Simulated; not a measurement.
Given:

Bi$_{2}$Te$_{3}$:
```cif
data_Bi2Te3
_chemical_formula_sum 'Bi2 Te3'
_space_group_name_H-M_alt 'P-3m1'
_space_group_IT_number 164
_space_group_name_Hall '-P 3 2"'
_cell_length_a 4.35114
_cell_length_b 4.35114
_cell_length_c 10.56483
_cell_angle_alpha 90.000
_cell_angle_beta 90.000
_cell_angle_gamma 120.000
loop_
_atom_site_label
_atom_site_type_symbol
_atom_site_symmetry_multiplicity
_atom_site_Wyckoff_symbol
_atom_site_fract_x
_atom_site_fract_y
_atom_site_fract_z
_atom_site_occupancy
Bi1 Bi 2 d 0.33333 0.66667 0.19183 1
Te1 Te 1 a 0.00000 0.00000 0.00000 1
Te2 Te 2 d 0.66667 0.33333 0.35578 1
```

This is the PBEsol-relaxed structure.

Problem. All from plane-wave PAW PBEsol, unless another level is named. Estimate the electronic dielectric constant ε∞ (DFPT).

Solution. 28.4 (xx = yy), 19.3 (zz).

Problem. Next, the Born charges (a third of the trace)?

Solution. Bi +5.30, Te -4.59 to -3.00 e.

The cell is a constructed one: a structure type filled with these elements; neither database checked (COD, Materials Project) lists it. It is not the phase usual at ambient conditions (space group No. 166). The PBEsol relaxation kept the symmetry of its start; whether a distortion lowers the energy is not shown. Scalar-relativistic: spin–orbit coupling is off unless named, which matters more the heavier the elements.

Potentials: the earlier of the program's two PAW sets. The files were generated under PBE; for other functionals the program regenerates the frozen cores, and for LDA and PBEsol the local potential too.
